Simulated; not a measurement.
## ZrTiO₄ (P4/mmm) at 2 levels of theory

One geometry, relaxed with PBE; plane waves with PAW potentials, scalar-relativistic. No spin polarisation. Gaps are the least over mesh and band path; pressure is positive in compression.

Space group P4/mmm (No. 123). a = 3.522 Å, b = 3.522 Å, c = 4.987 Å, α = 90.00°, β = 90.00°, γ = 90.00°
```json
{"atom": "Zr", "site": "1d", "symmetry": "4/mmm", "x": "0.5000", "y": "0.5000", "z": "0.5000"}
{"atom": "Ti", "site": "1a", "symmetry": "4/mmm", "x": "0.0000", "y": "0.0000", "z": "0.0000"}
{"atom": "O", "site": "4i", "symmetry": "2mm.", "x": "0.5000", "y": "0.0000", "z": "0.7592"}
```

```
level  cutoff (eV)  k mesh  gap (eV)  pressure (GPa)
  PBE          420   8×8×6      1.37             0.0
```

Q: What comes out on the same cell with LDA?

A:
```tsv
level	cutoff (eV)	k mesh	gap (eV)	pressure (GPa)
LDA	420	8×8×6	1.28	-13.9
```

Another cell of ZrTiO4 relaxed alike, in P2/c, lies 168 meV/atom lower, so this cell isn't the stable form at this level.

It was reached by relaxing an invented guess, and it needn't be the stable form of this composition.

Wall-clock times, where recorded: PBE single point (6 atoms), 59 s; PBE cell relaxation (2 runs, 6 to 12 atoms), 25 to 99 s each; LDA single point (6 atoms), 66 s. They ran on one thread of Intel Xeon Platinum 8259CL (Skylake/Cascade Lake). The times give a sense of scale, and aren't a controlled comparison. The hosts were shared, and the program was a development build.
